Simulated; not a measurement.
# Notes on Cu2SnCSe4

```xyz
8
Lattice="0.0000 5.5401 0.0000 5.5401 0.0000 0.0000 2.7701 2.7701 -5.5306" Properties=species:S:1:pos:R:3 pbc="T T T"
Cu    0.0000    0.0000    0.0000
Cu    2.7701    5.5401   -2.7653
C     5.5401    2.7701   -2.7653
Sn    2.7701    2.7701    0.0000
Se    6.9595    4.1185   -4.1124
Se    1.3485    1.3507   -1.4181
Se    4.1208    6.9617   -4.1124
Se    4.1917    4.1895   -1.4181
```

Single point with PBE, no spin polarisation. Cutoff 420 eV, PAW datasets, 5×5×5 Γ-centred k mesh, cold filling (width 0.1103 eV).

Task: Is it stable against the elements?

Result: 0.42 eV an atom against the elements' usual phases (free molecules for gases, crystals otherwise, with no correction for O₂ or N₂), so at this geometry it isn't bound against them. Relaxing would lower it.

Task: What is the band gap?

Result: The gap is 0.36 eV, indirect (the least direct gap found is 0.81 eV). A semilocal functional usually gives too small a gap.

Task: What does the stress say?

Result: The pressure is 6.0 GPa (compression positive), so with the atoms held at these fractions the cell would first expand; the forces are large, so a full relaxation may end otherwise.

Task: Which orbitals make up the band edges?

Result: Within 0.7 eV of the edges, the states project mainly on Se p (57 %) and Cu d (23 %) below the gap and on C p (37 %) and Se p (30 %) above it.

Task: Which atom feels the largest force, and which way?

Result: The largest is on Se5 (and as large on other atoms): 1.61 eV/Å, components (0.37, -1.07, 1.14). It makes 50° with the line to a nearest neighbour, C3 at 2.38 Å.

Origin: a known structure type with other elements, at an estimated volume, so it need not be a known compound. Caveats: no spin-orbit coupling, which can shift this gap by tenths of an eV; atoms or cell far from equilibrium; the mesh misses a band edge that the path finds.

Cost: the run behind this (8 atoms in its input) took 3.1 min of wall time on one thread (processor not recorded). The program was a development build.
